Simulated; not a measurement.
Input file:

```yaml
crystal:
  lattice:
    - [4.2135241076, 0.0, 0.0]
    - [-2.1067620538, 3.6490189167, 0.0]
    - [0.0, 0.0, 4.7226059731]
  atoms:
    - { symbol: Sr, position: [0.0, 0.0, 0.0] }
    - { symbol: Ga, position: [0.3333333333, 0.6666666667, 0.5] }
    - { symbol: Si, position: [0.6666666667, 0.3333333333, 0.5] }
basis:
  ecutwfc: 500
kpoints:
  mp_grid: { grid: [12, 12, 10] }
  band_path:
    path:
      - [[0.0, 0.0, 0.0], [0.5, 0.0, 0.0], [0.33333333, 0.33333333, 0.0], [0.0, 0.0, 0.0], [0.0, 0.0, 0.5], [0.5, 0.0, 0.5], [0.33333333, 0.33333333, 0.5], [0.0, 0.0, 0.5]]
      - [[0.5, 0.0, 0.5], [0.5, 0.0, 0.0]]
      - [[0.33333333, 0.33333333, 0.5], [0.33333333, 0.33333333, 0.0]]
    npoints: 14
hamiltonian:
  xc: r2scan
scf:
  occupations: { method: gaussian, width: 0.1 }
  n_extra_bands: 7
output:
  forces: true
  stress: true
  eigenvalues: true
  populations: true
  dos: { projected: true, de: 0.02, nscf_kmesh: { grid: [18, 18, 15] } }
  bader: true
  write_density: true
  write_potential: true
  elf: true
  volumetric_format: npy
```

Launched with
```bash
dft run input.yaml --threads 1 --pin off --max-ram 2560MiB --backend cpu --events-out ev --progress --plain --runs-dir out
```

Method: DFT r2SCAN, scalar-relativistic, plane waves, PAW.

Part of what the program printed, abridged:

```
scf.n_extra_bands = 7 over 14 filled bands (N_el = 27.0): the run solves 21 bands
Pseudopotentials: kind: paw
Pseudopotential: Sr, paw, valence charge 10, recommended cutoff 500 eV (meta_gga)
Pseudopotential: Ga, paw, valence charge 13, recommended cutoff 500 eV (meta_gga)
Pseudopotential: Si, paw, valence charge 4, recommended cutoff 500 eV (meta_gga)
Functional definition: r2SCAN
Crystal: 3 atoms, lattice volume = 72.611 Å³
Basis set: ecut = 500 eV, 1847 PW (Γ), exchange–correlation on 128×128×144 points (64 copies of the dense FFT grid, shifted against one another)
Bands: 21, of which v1, the nominal top of the filled ones, is band 14 counted from 1 (13 counted from 0)
Symmetry: 12 space group operations
Space group: P-6m2 (ITA 187), of the structure as read, at distance tolerance 4.2e-5 Å
k-points: 114 of 1440 (time reversal used)
Initial density: superposition of atomic densities (neutral atoms: chi_scale 0, normalization atom), corrected by the library's trained network
Initial wavefunctions: pseudopotential atomic-orbital guess
Functional: x = r2scan, c = r2scan; τ floored in thin density (d = 2e-4 eV/Å³)
SCF iter   1: F=—  HF=-7986.057144 eV  |F-HF|=—  |Δ(HF+E_count)|=         —  Δρ=6.06e-3  dr2=2.87e-2  dr2_τ=1.12e-2  ethr=1.77e-3  ⟨swp⟩=7.3  Hψ=15065  notcnv=0  defer=13
SCF iter   2: F=—  HF=-7986.110553 eV  |F-HF|=—  |Δ(HF+E_count)|=   5.34e-2  Δρ=2.54e-3  dr2=6.86e-3  dr2_τ=1.18e-4  ethr=1.06e-4  ⟨swp⟩=2.0  Hψ=5311  notcnv=0  defer=225
SCF iter   3: F=—  HF=-7986.109460 eV  |F-HF|=—  |Δ(HF+E_count)|=   1.09e-3  Δρ=1.85e-3  dr2=3.42e-3  dr2_τ=4.33e-5  ethr=2.54e-5  ⟨swp⟩=2.0  Hψ=2739  notcnv=0  defer=225
SCF iter   4: F=—  HF=-7986.108935 eV  |F-HF|=—  |Δ(HF+E_count)|=   5.25e-4  Δρ=3.56e-4  dr2=2.01e-4  dr2_τ=4.12e-6  ethr=1.27e-5  ⟨swp⟩=2.0  Hψ=2617  notcnv=0  defer=225
SCF iter   5: F=—  HF=-7986.108953 eV  |F-HF|=—  |Δ(HF+E_count)|=   1.80e-5  Δρ=1.44e-4  dr2=3.66e-5  dr2_τ=1.88e-6  ethr=7.44e-7  ⟨swp⟩=2.9  Hψ=3784  notcnv=0  defer=225
SCF iter   6: F=—  HF=-7986.108955 eV  |F-HF|=—  |Δ(HF+E_count)|=   2.20e-6  Δρ=4.11e-5  dr2=2.94e-6  dr2_τ=3.21e-8  ethr=1.36e-7  ⟨swp⟩=2.8  Hψ=3440  notcnv=0  defer=225
SCF iter   7: F=—  HF=-7986.108956 eV  |F-HF|=—  |Δ(HF+E_count)|=   6.30e-7  Δρ=1.26e-5  dr2=3.43e-7  dr2_τ=4.92e-9  ethr=1.09e-8  ⟨swp⟩=2.0  Hψ=2758  notcnv=0  defer=225
SCF iter   8: F=-7986.108956 eV  HF=-7986.108956 eV  |F-HF|=4.45e-9  |Δ(HF+E_count)|=   1.18e-8  Δρ=4.09e-6  dr2=1.43e-8  dr2_τ=9.66e-10  ethr=3.70e-10  ⟨swp⟩=15.9  Hψ=19937  notcnv=0
SCF 1 converged in 8 iterations: F = -7986.108956 eV  dr2 = 1.43e-8
SCF converged after 8 iterations
Free energy (F): -7986.108956 eV
Harris-Foulkes:  -7986.108956 eV  (|F-HF|=4.45e-9)
Internal energy: -7986.104030 eV  (E = F + TS)
E sigma→0 (E₀):  -7986.106493 eV
Entropy (-TS):   -0.004925 eV (-1.642 meV/atom)
Fermi energy:    8.568636 eV
--- Per-component energies (eV) ---
  E_band       = -150.035483
  E_kinetic    = 401.218261
  E_local      = -2832.332408  (includes V_loc(G=0)·N_el)
  E_nonlocal   = 650.017929
  E_hartree    = 1184.267069
  E_xc         = -277.785002
  E_vxc        = -287.372721  (∫ρ·V_xc dr)
  E_paw        = -5236.398321  (= ΣΔE_a)
  E_vpaw       = -464.610373  (= ΣTr[D̂ρ^β])
  E_aug_tail   = -0.000040  (compensation charges beyond the density's cutoff)
  E_vtau       = 14.507711  (kinetic-family band-sum trace: ∫τ·v_τ [+ j·A + Jᵃ·Aᵃ] dr)
  E_ewald      = -1874.215977
  E_core_change = -0.875539  (= ΣΔE_core)
  E_smearing   = -0.004925  (= −TS)
--- Forces (eV/Å), atoms counted from 1 ---
  atom   1  Sr     0.00000000     0.00000000     0.00000000
  atom   2  Ga     0.00000000     0.00000000     0.00000000
  atom   3  Si     0.00000000     0.00000000     0.00000000
--- Stress (GPa, compression-positive) ---
       -1.449212       0.000000       0.000000
        0.000000      -1.449212       0.000000
        0.000000       0.000000      -0.090135
  P = ⅓ Tr σ = -0.9962 GPa (-9.962 kbar)
--- Band table (eV; the first three rows and the last of 114) ---
  k-point 0: bands = ["-28.3098", "-9.8025", "-9.6396", "-9.6396", "-7.0715", "-7.0715", "-7.0480", "-6.9861", "-6.9861", "-2.4172", "6.3408", "7.0546", "7.0546", "8.5616", "8.6386", "11.2895", "11.2895", "13.1672", "13.1672", "13.4354", "13.4354"]
  k-point 1: bands = ["-28.3097", "-9.8129", "-9.6391", "-9.6391", "-7.0719", "-7.0719", "-7.0474", "-6.9858", "-6.9858", "-2.3670", "5.9498", "7.0872", "7.0872", "8.6718", "9.0052", "11.0454", "11.0454", "13.1697", "13.1697", "13.5609", "13.5609"]
  k-point 2: bands = ["-28.3092", "-9.8396", "-9.6378", "-9.6378", "-7.0730", "-7.0730", "-7.0457", "-6.9851", "-6.9851", "-2.2309", "5.2308", "7.1771", "7.1771", "8.7802", "9.8704", "10.6156", "10.6156", "12.6132", "12.6132", "13.7156", "14.3497"]
  k-point 113: bands = ["-28.2939", "-9.8184", "-9.7785", "-9.7716", "-7.0834", "-7.0452", "-7.0036", "-6.9928", "-6.9841", "0.2777", "1.0696", "4.5199", "6.7288", "7.4238", "11.4995", "12.7730", "13.1900", "14.0976", "14.6432", "14.7253", "14.7864"]
--- Löwdin populations: 3 sites ---
  site symbol q [e]
     0     Sr      8.2543
     1     Ga     13.9154
     2     Si      4.5351
  spilling = 0.010933 (of n_electrons = 27.000000)
--- Bader charges: 3 sites ---
  site symbol charge [e]  shift [e]
     0     Sr      1.3442     0.0000
     1     Ga     -0.4671     0.0039
     2     Si     -0.8771     0.0039
  estimated error of the sums over rays = 6.1e-4 e
```

Self-consistency was reached.

Time: 2.4 min on 1 thread of Arm Neoverse V2, with other jobs on the host, peak memory 0.69 GiB.